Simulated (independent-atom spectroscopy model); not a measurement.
Calculated thin-foil intensities (RBEB ionisation, xraylib yields and rates) for an ideal detector. Only a fixed set of main lines is modelled (Kα, Kβ; from Sc Lℓ, Lη, Lα, Lβ1-4,6,15, Lγ1-3; from Gd Mα and Mβ, which are rough), and Siegbahn partners within 80 eV are merged at their weighted mean. Lines under 0.5 % are left out. Conditions: 200 keV beam, spectrum up to 10 keV.

Problem. Every element of the compound shows at least one peak. Which elements are present, and in what ratio?

```
energy (keV)  relative intensity
       0.525                83.8
       0.677                63.2
       3.335                 3.8
       3.606                 1.3
       3.768               100.0
       4.029                45.1
       4.101                18.5
       4.173                0.79
       4.302                13.3
       4.572                 6.1
       4.829                 3.9
```

In this model the signal per atom, relative to the largest, is 0.558 for the peak at 0.525, 0.632 for the peak at 0.677, 1.00 for the peak at 3.768.

Solution. Te₂O₃F₂. Assignments: 0.525 O Kα1,2, 0.677 F Kα1,2, 3.335 Te Lℓ, 3.606 Te Lη, 3.768 Te Lα1,2, 4.029 Te Lβ1, 4.101 Te Lβ3,4, 4.173 Te Lβ6, 4.302 Te Lβ2,15, 4.572 Te Lγ1, 4.829 Te Lγ2,3. Intensity over signal per atom gives O 83.8/0.558 ≈ 150, F 63.2/0.632 ≈ 100, Te 100.0/1.00 ≈ 100, in the ratio 3 : 2 : 2.
